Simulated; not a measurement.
Values for one crystal, relaxed and computed with an electronic-structure code at the PBE level (PAW); other levels are named.

```yaml
volume_per_atom: 16.13 Å³
electronic_character: metallic (no gap)
Pressure derivative B′: 4.5
Bulk modulus (Birch–Murnaghan fit): 99.8 GPa
Formation energy from the elements (no fitted shifts): -0.17 eV/atom
Density of states at the Fermi level: 0.09 states/eV per atom (mean over ±0.08 eV)
```

Task: Which compound is it?
(A) Ga2PN, P3m1 (Ga on 1a, Ga on 1c, P on 1a, N on 1c)
(B) GaSb, CsCl type
(C) MoN, rock salt
(D) PRu, CsCl type

Result: A, Ga2PN, P3m1 (Ga on 1a, Ga on 1c, P on 1a, N on 1c)

The start of the workflow was typed in or built on a structure type; neither database checked (COD, Materials Project) lists it. Its standing as an ambient phase is unchecked. The cell was relaxed with PBE under the symmetry of its start; its stability against distortions is not shown here. The references are the lowest solids computed at this level, not always the standard phases (solids in place of the gases). Scalar-relativistic: spin–orbit coupling is off unless named, which matters more the heavier the elements.

Potentials: the earlier of the program's two PAW sets.
